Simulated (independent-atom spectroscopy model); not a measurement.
# X-ray reflectivity of AlN / Sn / NiO / Si

Model calculation of the specular X-ray reflectivity by Parratt recursion with Névot-Croce roughness and Henke factors; no beam divergence or background; θ is the grazing angle of incidence, not 2θ. Photon energy 8047.8 eV; layers from the top.

| layer | density (g/cm³) | thickness (nm) | roughness of its top (nm) |
| --- | --- | --- | --- |
| AlN | 3.21 | 44.9 | 0.57 |
| Sn | 7.1 | 19 | 0.49 |
| NiO | 5.86 | 2.19 | 0.31 |
| Si | 2.33 | substrate | 0.29 |

```csv
θ (°),log₁₀ R
0.06,0.00
0.07,0.00
0.08,0.00
0.09,0.00
0.1,0.00
0.11,-0.01
0.12,-0.01
0.13,-0.01
0.14,-0.01
0.15,-0.01
0.16,-0.01
0.17,-0.01
0.18,-0.01
0.19,-0.01
0.2,-0.01
0.21,-0.02
0.22,-0.02
0.23,-0.02
0.24,-0.03
0.25,-0.04
0.26,-0.08
0.27,-0.70
0.28,-0.21
0.29,-0.15
0.3,-0.29
0.31,-0.63
0.32,-0.38
0.33,-0.27
0.34,-0.31
0.35,-0.51
0.36,-0.91
0.37,-0.95
0.38,-0.81
0.39,-0.86
0.4,-1.09
0.41,-1.39
0.42,-1.65
0.43,-2.06
0.44,-2.52
0.45,-1.74
0.46,-1.35
0.47,-1.23
0.48,-1.30
0.49,-1.56
0.5,-2.11
0.51,-3.06
0.52,-2.44
0.53,-2.14
0.54,-2.11
0.55,-2.15
0.56,-2.12
0.57,-2.06
0.58,-2.09
0.59,-2.31
0.6,-2.85
0.61,-3.09
0.62,-2.41
0.63,-2.09
0.64,-1.98
0.65,-2.04
```

The reflectivity stays below one half from 0.34° on. Away from its ends the grid shows 7 minima deeper than 0.02 in log₁₀ R, and log₁₀ R is -2.0 at 0.65°.
